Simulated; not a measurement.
An input:

Input:
```yaml
crystal:
  lattice:
    - [3.9694754394, 0.0, 0.0]
    - [0.0, 3.9694754394, 0.0]
    - [0.0, 0.0, 4.0665031182]
  atoms:
    - { symbol: Nb, position: [0.5, 0.5, 0.4484845747] }
    - { symbol: K, position: [0.0, 0.0, 0.9336324001] }
    - { symbol: O, position: [0.5, 0.5, 0.9058237613] }
    - { symbol: O, position: [0.5, 0.0, 0.4090296319] }
    - { symbol: O, position: [0.0, 0.5, 0.4090296319] }
kpoints:
  mp_grid: { grid: [4, 4, 4] }
hamiltonian:
  xc: hse06
  pseudopotentials: { kind: paw }
scf:
  n_extra_bands: 6
  occupations: { method: fixed }
output:
  eigenvalues: true
  eigenstates:
    e_range: [-9.0, 10.3]
    kpoints:
      - [0.5, 0.5, 0.5]  # VBM
      - [0.0, 0.0, 0.0]  # CBM
      - [0.0, 0.0, 0.0]  # GAMMA
      - [0.0, 0.0, 0.5]  # Z
      - [0.5, 0.5, 0.0]  # M
      - [0.5, 0.5, 0.5]  # A
      - [0.0, 0.5, 0.5]  # R
      - [0.0, 0.5, 0.0]  # X
```

### Question
How many symmetry operations and irreducible k-points will the run report?

### Answer
8 operations, 18 of 64 k-points.

### Question
With a cutoff of 420 eV, how many plane waves at Γ?

### Answer
1261.

It took around 80 core-seconds (rough) on shared server cores.

The points marked VBM and CBM come from a semilocal run.

Space group P4mm. This is a known high-temperature phase of the composition, computed here at zero pressure and temperature. The cell was relaxed with PBEsol under the symmetry of its start; whether a distortion lowers the energy is not shown. The run is not spin-polarised.

Potentials: the later of the program's two PAW sets.

The program is a plane-wave DFT code.
